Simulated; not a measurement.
A slice through hypothetical PdGe (rock salt). The slice is one period of a {100} plane (indices of the conventional cell) through atoms, with edges u (3.65 Å) and v (3.65 Å, at 90° to u); positions are given as fractions (u, v).

Method: r2SCAN (plane waves to 500 eV, PAW, scalar-relativistic). k mesh 16×16×16. Inside the PAW spheres the values are not all-electron values, and peaks at nuclei hang on which shells count as valence; here they include the 3d shell of Ge and the 4d shell of Pd. PdGe is run without spin polarisation. PdGe was placed on the rocksalt prototype; in this space group it isn't among the measured cells at hand, so it is a hypothetical phase, unless it forms under other conditions; the measured ambient cells at hand have space group No. 62. PdGe was relaxed with its symmetry unable to fall.

```
|77764321000001234677|
|77654211000001124567|
|66543211100011123456|
|54432211111111122344|
|33222111222221112223|
|22111122233322211112|
|11111123445443211111|
|00011224577754221100|
|00001234789874321000|
|00001235799975321000|
|00001234789874321000|
|00011224577754221100|
|11111123445443211111|
|22111122233322211112|
|33222111222221112223|
|54432211111111122344|
|66543211100011123456|
|77654211000001124567|
|77764321000001234677|
|77765321000001235677|
```
Scale: ten equal steps from -0.90 (start of '0') to 1.76 (end of '9'), in the order '0123456789'. Values: log₁₀ of the valence density in e/Å³. The map has 20 points along u (one character each, u = 0 at the left) and 20 along v (v = 0 in the bottom row). The scale is logarithmic, as a density can span decades between atoms and voids.

**Question.** Where are the atoms on this slice, and which are they?

**Answer.** Ge at (0.50, 0.50); Pd at (0.00, 0.00).
